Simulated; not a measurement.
Consider the following.

MgCu3H:
Space group Pm-3m (No. 221); a = b = c = 3.7798 Å, α = β = γ = 90.00°

| atom | site | symmetry | x | y | z |
|---|---|---|---|---|---|
| Mg | 1a | m-3m | 0.0000 | 0.0000 | 0.0000 |
| Cu | 3c | 4/mm.m | 0.0000 | 0.5000 | 0.5000 |
| H | 1b | m-3m | 0.5000 | 0.5000 | 0.5000 |

This is the PBEsol-relaxed structure.

Q: All from the unnamed program at the PBEsol level (PAW), unless another level is named. Give the electronic character.

A: metallic (no gap).

Q: Give the density of states at the Fermi level.

A: 0.23 states/eV per atom (mean over ±0.08 eV).

Q: What about the formation energy from the elements (no fitted shifts)?

A: 0.035 eV/atom.

The start of the workflow was typed in or built on a structure type; neither database checked (COD, Materials Project) lists it. Its standing as an ambient phase is unchecked. The PBEsol relaxation kept the symmetry of its start; its stability against distortions is not shown here. The run is not spin-polarised. The references are the lowest solids computed at this level, not always the standard phases (solids in place of the gases).

Potentials: the earlier of the program's two PAW sets. The files were generated under PBE; for other functionals the program regenerates the frozen cores, and for LDA and PBEsol the local potential too.
